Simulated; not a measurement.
# Ra₃Ge (antiAuCu3 structure)

Computed with an electronic-structure code (plane waves, PAW, 600 eV cutoff): PBE with spin–orbit coupling, two-component spinors, Γ-centred 6×6×6 mesh, 0.05 eV Gaussian smearing; PAW files: the program's generated set soft_2.

```
CELL_PARAMETERS angstrom
5.69382 0.00000 0.00000
0.00000 5.69382 0.00000
0.00000 0.00000 5.69382
ATOMIC_POSITIONS crystal
Ra 0.00000 0.50000 0.50000
Ra 0.50000 0.50000 0.00000
Ra 0.50000 0.00000 0.50000
Ge 0.00000 0.00000 0.00000
```

The structure was built from a prototype; whether the compound forms in it isn't claimed.

The pressure at this geometry is -0.1 GPa.

Q: Which orbitals carry the states at the Fermi level, and how many states are there?

A: Within 0.1 eV of it: Ra 7s 55 %, Ge 4p 41 % (shares among the projected shells, which hold 61 % of the states there; no valence p shell of Ra is among them). The density of states at the Fermi level is about 1.9 states/eV per cell, averaged over 0.3 eV.

Density of states (tetrahedra, averaged over 0.3 eV; states/eV per cell of 4 atoms; energy in eV from the Fermi level; projections on Löwdin-orthogonalised atomic orbitals, summed over sites):

```
    E  total  Ge 4p  Ra 7s  Ge 4s  Ra 6p  Ra 6s
-6.70    0.0    0.0    0.0    0.0    0.0    0.0
-6.40    0.0    0.0    0.0    0.0    0.0    0.0
-6.10    0.0    0.0    0.0    0.0    0.0    0.0
-5.80    0.0    0.0    0.0    0.0    0.0    0.0
-5.50    0.0    0.0    0.0    0.0    0.0    0.0
-5.20    0.0    0.0    0.0    0.0    0.0    0.0
-4.90    0.0    0.0    0.0    0.0    0.0    0.0
-4.60    0.0    0.0    0.0    0.0    0.0    0.0
-4.30    0.0    0.0    0.0    0.0    0.0    0.0
-4.00    0.0    0.0    0.0    0.0    0.0    0.0
-3.70    0.0    0.0    0.0    0.0    0.0    0.0
-3.40    0.0    0.0    0.0    0.0    0.0    0.0
-3.10    0.0    0.0    0.0    0.0    0.0    0.0
-2.80    0.0    0.0    0.0    0.0    0.0    0.0
-2.50    0.0    0.0    0.0    0.0    0.0    0.0
-2.20    1.7    0.4    0.9    0.1    0.0    0.1
-1.90    2.9    1.1    1.4    0.1    0.1    0.1
-1.60    1.6    0.7    0.7    0.0    0.1    0.0
-1.30    2.4    1.2    0.8    0.0    0.1    0.0
-1.00    5.3    2.9    1.1    0.0    0.1    0.0
-0.70    6.1    3.8    0.8    0.0    0.1    0.0
-0.40    4.7    2.4    0.7    0.0    0.1    0.0
-0.10    2.3    0.6    0.7    0.0    0.0    0.0
 0.20    2.2    0.4    0.7    0.0    0.0    0.0
 0.50    6.3    0.5    1.6    0.0    0.0    0.0
 0.80    5.4    0.4    1.0    0.0    0.0    0.0
 1.10    3.3    0.3    0.5    0.0    0.0    0.0
 1.40    6.2    0.3    0.6    0.1    0.0    0.0
 1.70    6.2    0.3    0.3    0.0    0.0    0.0
 2.00    7.5    0.2    0.5    0.1    0.0    0.0
```

Wall times with 4 atoms in the input: PBE single point, 79 s; PBE single point with spin-orbit coupling, 1.8 min. They ran on 2 threads (processor not recorded). Each time covers all that its run computed. The program was a development build.
